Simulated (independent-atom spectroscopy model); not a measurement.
Peak areas are calculated for a homogeneous solid (computed cross sections, dipole angular factors, TPP-2M paths, tabulated binding energies of the elements, no chemical shifts). The TPP-2M gap parameter is set to 0, which shortens the paths if the solid is an insulator. At this photon energy non-dipole terms are ignored and TPP-2M is extrapolated. Listed are full shells bound by more than 14 eV, with kinetic energy above 150 eV and area above 1 % of the strongest (a doublet is listed only if both partners pass the cuts on binding and kinetic energy, and then whole if its stronger partner passes 1 %); Auger lines and the 2s levels of N, O and F are left out, and shallow levels are bands in real solids. Conditions: photon energy 9251.7 eV, 54.7° between source and analyser; density 2.846 g/cm³.

**Question.** Every element of the compound shows at least one peak. Which elements are present, and in what ratio?

```
binding energy (eV)  relative intensity
              120.8                 2.3
              124.9                 1.3
              180.1                 4.2
              200.0                 1.4
              202.0                0.73
              239.1                 5.0
              248.7                 2.8
              270.0                 9.0
              326.7                 7.0
             1217.0                15.2
             1248.1                 8.4
             1414.6                24.7
             1804.0                29.5
             1864.0                16.5
             2065.0                35.0
             2822.0               100.0
```

In this model the signal per atom, relative to the largest, is 0.706 for the peak at 1414.6, 0.953 for the peak at 2822.0, 1.00 for the peak at 2065.0.

**Answer.** RbGeCl₃. Assignments: 120.8 Ge 3p3/2, 124.9 Ge 3p1/2, 180.1 Ge 3s, 200.0 Cl 2p3/2, 202.0 Cl 2p1/2, 239.1 Rb 3p3/2, 248.7 Rb 3p1/2, 270.0 Cl 2s, 326.7 Rb 3s, 1217.0 Ge 2p3/2, 1248.1 Ge 2p1/2, 1414.6 Ge 2s, 1804.0 Rb 2p3/2, 1864.0 Rb 2p1/2, 2065.0 Rb 2s, 2822.0 Cl 1s. Intensity over signal per atom gives Ge 24.7/0.706 ≈ 35, Cl 100.0/0.953 ≈ 100, Rb 35.0/1.00 ≈ 35, in the ratio 1 : 3 : 1.
